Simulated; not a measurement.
Formation energies at 0 K from DFT-PBE with PAW potentials, against the elements in the same set-up, with no fitted corrections:

```csv
phase,ΔH_f (eV/atom)
"HfAu, P4/nmm (Hf on 2c, Au on 2c)",-0.546
"Hf2Au, MoSi2 or CaC2 type",-0.439
"HfAu2, MoSi2 or CaC2 type",-0.570
```

Q: Is HfAu2, MoSi2 or CaC2 type stable against these phases and the elements?

A: The lowest competing mixture is 0.67 HfAu + 0.33 Au (fractions of atoms) at -0.364 eV/atom, so it lies 206 meV/atom below it and is stable within this set. The full set behind this holds at least three quarters of the ordered compounds of these elements in the selection from the Crystallography Open Database that was checked; others could change the result.

Standing as an ambient phase not checked: HfAu2, MoSi2 or CaC2 type; HfAu, P4/nmm (Hf on 2c, Au on 2c); Hf2Au, MoSi2 or CaC2 type. All cells were relaxed under the symmetry of their starts (and spin orders); stability against distortions was not tested throughout. Rows with no word on spin ran without spin polarisation. Scalar-relativistic: spin–orbit coupling is off unless named, which matters more the heavier the elements.

Potentials: the later of the program's two PAW sets.

Formation energies count from the lowest solids of the elements computed at the same level, not from gases.
